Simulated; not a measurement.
Input file for the program:

Input:
```yaml
crystal:
  lattice:
    - [0.0, 1.5790519582, 1.5790519582]
    - [1.5790519582, 0.0, 1.5790519582]
    - [1.5790519582, 1.5790519582, 0.0]
  atoms:
    - { symbol: Be, position: [0.0, 0.0, 0.0] }
kpoints:
  mp_grid: { grid: [22, 22, 22] }
  band_path:
    path:
      - [[0.0, 0.0, 0.0], [0.5, 0.0, 0.5], [0.625, 0.25, 0.625]]  # Γ-X-U
      - [[0.375, 0.375, 0.75], [0.0, 0.0, 0.0], [0.5, 0.5, 0.5], [0.5, 0.25, 0.75], [0.5, 0.0, 0.5]]  # K-Γ-L-W-X
    npoints: 18
basis: { xc_grid: 2 }
hamiltonian:
  xc: pbe
  pseudopotentials: { kind: paw }
scf:
  n_extra_bands: 8
  convergence: { dr2_threshold: 0.0000000001 }
  occupations: { method: gaussian, width: 0.1 }
checkpoint: { write: metal.run }
output:
  forces: true
  stress: true
  eigenvalues: true
  cutoff_correction: 700 eV
  dos:
    e_range: [-15.0, 12.0]
    de: 0.05
    nscf_kmesh: { grid: [34, 34, 34] }
    projected: { site_lists: { cell: [Be] } }
```

Output (shortened):

```
Pseudopotential: Be, paw, valence charge 2
Functional definition: PBE
Crystal: 1 atoms, lattice volume = 7.874 Å³
Basis set: ecut = 420 eV, 169 PW (Γ), exchange–correlation on 30×30×30 points (8 copies of the dense FFT grid, shifted against one another)
Bands: 9, of which v1, the nominal top of the filled ones, is band 1 counted from 1 (0 counted from 0)
Symmetry: 48 space group operations
Space group: Fm-3m (ITA 225), of the structure as read, at distance tolerance 2.0e-5 Å
k-points: 328 of 10648
SCF iter   1: F=—  HF=-92.683760 eV  |F-HF|=—  |Δ(HF+E_count)|=         —  Δρ=1.26e-3  dr2=5.36e-5  ethr=1.77e-3  ⟨swp⟩=4.4  Hψ=17956  notcnv=0  defer=43
preconditioner: auto → none
SCF iter   2: F=—  HF=-92.683774 eV  |F-HF|=—  |Δ(HF+E_count)|=   1.39e-5  Δρ=6.39e-4  dr2=1.37e-5  ethr=2.68e-6  ⟨swp⟩=1.3  Hψ=5690  notcnv=0  defer=89
SCF iter   3: F=—  HF=-92.683759 eV  |F-HF|=—  |Δ(HF+E_count)|=   1.48e-5  Δρ=4.51e-6  dr2=5.71e-10  ethr=6.86e-7  ⟨swp⟩=1.0  Hψ=2115  notcnv=0  defer=89
SCF iter   4: F=—  HF=-92.683759 eV  |F-HF|=—  |Δ(HF+E_count)|=   9.55e-8  Δρ=8.94e-7  dr2=2.42e-11  ethr=2.86e-11  ⟨swp⟩=2.0  Hψ=2454  notcnv=0  defer=89
iter 5 did not close the SCF: its close was put off for the readings that it lacked (scf_convergence_deferred on its scf_iter line)
SCF iter   5: F=-92.683759 eV  HF=-92.683759 eV  |F-HF|=2.56e-13  |Δ(HF+E_count)|=  7.28e-12  Δρ=8.51e-8  dr2=1.73e-13  ethr=1.21e-12  ⟨swp⟩=1.0  Hψ=2126  notcnv=0  defer=89
SCF iter   6: F=-92.683759 eV  HF=-92.683759 eV  |F-HF|=2.84e-14  |Δ(HF+E_count)|=  1.99e-13  Δρ=1.13e-8  dr2=2.68e-15  ethr=1.00e-12  ⟨swp⟩=4.0  Hψ=11750  notcnv=0
SCF 1 converged in 6 iterations: F = -92.683759 eV  dr2 = 2.68e-15
NSCF: frozen V_eff on 110 k-points
NSCF: frozen V_eff on 1059 k-points
SCF converged after 6 iterations
Free energy (F): -92.683759 eV
Harris-Foulkes:  -92.683759 eV  (|F-HF|=2.84e-14)
Internal energy: -92.683362 eV  (E = F + TS)
E sigma→0 (E₀):  -92.683561 eV
Entropy (-TS):   -0.000397 eV (-0.397 meV/atom)
Estimated correction to a cutoff of 700 eV: -0.000232 eV
Fermi energy:    8.726450 eV
--- Per-component energies (eV) ---
  E_band       = 6.266728
  E_kinetic    = 21.243520
  E_local      = 2.891987  (includes V_loc(G=0)·N_el)
  E_nonlocal   = 4.336647
  E_hartree    = 0.022315
  E_xc         = -19.807157
  E_vxc        = -20.837465  (∫ρ·V_xc dr)
  E_paw        = -59.560530  (= ΣΔE_a)
  E_vpaw       = -1.412590  (= ΣTr[D̂ρ^β])
  E_aug_tail   = -0.000001  (compensation charges beyond the density's cutoff)
  E_ewald      = -41.810143
  E_smearing   = -0.000397  (= −TS)
  E_closure    =  0.000000  (closes the sum)
  Σ components = -92.683759   (vs F -92.683759, Δ=0.00e0)
  [band-id]    e_kinetic+e_local+e_nonlocal+2·e_hartree+e_vxc+e_vpaw+e_augmentation_tail = 6.266728   (vs E_band 6.266728, Δ=1.05e-8)
--- Forces (eV/Å), atoms counted from 1 ---
  atom   1  Be     0.00000000     0.00000000     0.00000000
  max |Σ_I F_I| component: 0.0 eV/Å
--- Stress (GPa, compression-positive) ---
        0.001752       0.000000       0.000000
        0.000000       0.001752       0.000000
        0.000000       0.000000       0.001752
  P = ⅓ Tr σ = 0.0018 GPa (0.018 kbar)
--- Band table (eV; the first three rows and the last of 328) ---
  k-point 0: bands = ["-3.2107", "28.0978", "28.0978", "28.0978", "37.7448", "37.7448", "37.7448", "40.0564", "48.7852"]
  k-point 1: bands = ["-3.1423", "27.5410", "27.9784", "27.9784", "36.8166", "37.9747", "37.9747", "41.7324", "47.5158"]
  k-point 2: bands = ["-2.9369", "26.0060", "27.6608", "27.6608", "36.0621", "38.5827", "38.5827", "44.3666", "45.9382"]
  k-point 327: bands = ["8.9955", "10.3030", "11.8065", "18.8672", "34.0362", "37.5638", "41.3865", "47.8737", "59.9381"]
```

Cost: very roughly 12 core-seconds on shared cores.

The start of the workflow was typed in or built on a structure type; neither database checked (COD, Materials Project) lists it. It is not the phase usual at ambient conditions (space group No. 194). The cell was relaxed with PBE under the symmetry of its start; its stability against distortions is not shown here.

Potentials: the later of the program's two PAW sets.

The program is a plane-wave DFT code.
